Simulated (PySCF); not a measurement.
# F3OTa (SMILES [O]=[Ta]([F])([F])[F]): values from several kinds of calculation

```
quantity                         value                    level  conditions
--------------------------  ----------  -----------------------  ----------
dipole moment                   1.87 D  M06-2X/def2-TZVP, PySCF         [1]
dipole moment                   1.75 D     PBE/def2-TZVP, PySCF         [1]
dipole moment                   1.86 D    PBE0/def2-TZVP, PySCF         [1]
highest occupied level       -12.04 eV  M06-2X/def2-TZVP, PySCF         [1]
highest occupied level        -8.65 eV     PBE/def2-TZVP, PySCF         [1]
highest occupied level       -10.31 eV    PBE0/def2-TZVP, PySCF         [1]
mean static polarisability  34.0 bohr³  M06-2X/def2-TZVP, PySCF         [1]
mean static polarisability  37.1 bohr³     PBE/def2-TZVP, PySCF         [1]
mean static polarisability  34.8 bohr³    PBE0/def2-TZVP, PySCF         [1]
orbital gap                   11.12 eV  M06-2X/def2-TZVP, PySCF         [1]
orbital gap                    6.04 eV     PBE/def2-TZVP, PySCF         [1]
orbital gap                    8.54 eV    PBE0/def2-TZVP, PySCF         [1]
```

[1] gas phase, geometry B3LYP-D3(BJ)/def2-SVP.

Read each number with its level of theory.
